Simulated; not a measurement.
Nb₂OSe₂:
```yaml
crystal:
  lattice:
    - [4.14639, 0.00000, 0.00000]
    - [0.00000, 4.14639, 0.00000]
    - [0.00000, 0.00000, 33.00000]
  atoms:
    - { symbol: O, position: [0.00000, 0.00000, 0.50000] }
    - { symbol: Nb, position: [0.50000, 0.00000, 0.50000] }
    - { symbol: Nb, position: [0.00000, 0.50000, 0.50000] }
    - { symbol: Se, position: [0.50000, 0.50000, 0.55382] }
    - { symbol: Se, position: [0.50000, 0.50000, 0.44618] }
```
The run is spin-polarised.
The layer is periodic in x and y and isolated along z.

Relaxed with r²SCAN+D4.

Q: All from plane-wave PAW r²SCAN+D4, unless another level is named. Give the Bader charges.

A: O -1.32, Nb +1.56, Se -0.90 e.

Q: And the net moment?

A: 0.00 μB per atom.

Q: And the magnetic order?

A: antiferromagnetic.

Space group P4/mmm (V2Se2O-type). The layer was typed in or built on a layer type; whether it exists free-standing was not checked. Symmetry was held in the r²SCAN+D4 relaxation, as lowered by the spin order; its stability against distortions is not shown here. Magnetic state: antiferromagnetic, chosen from 3 collinear starts compared on coarse meshes (ties went to the first, and starts can fall back to one state), not a proven ground state. Other orbital occupations within this spin state were not tried. No Hubbard U is applied.

Potentials: the later of the program's two PAW sets.
